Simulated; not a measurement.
Task: Name crystals whose computed values (DFT-PBEsol with PAW potentials) fall in these windows: G_Hill (GPa) 25 to 33; highest Γ mode, no LO–TO term (cm⁻¹) 180 to 240.

Result: 

```tsv
crystal	G_Hill (GPa)	highest Γ mode, no LO–TO term (cm⁻¹)
Sc, dhcp (α-La type)	28.2	215
InAs, zinc blende	26.6	209
```
Others may fit too.

Not the usual ambient phase: Sc, dhcp (α-La type). All cells were relaxed under the symmetry of their starts (and spin orders); stability against distortions was not tested throughout. Rows with no word on spin ran without spin polarisation. Scalar-relativistic: spin–orbit coupling is off unless named, which matters more the heavier the elements.

Potentials: the earlier of the program's two PAW sets. The files were generated under PBE; for other functionals the program regenerates the frozen cores, and for LDA and PBEsol the local potential too.
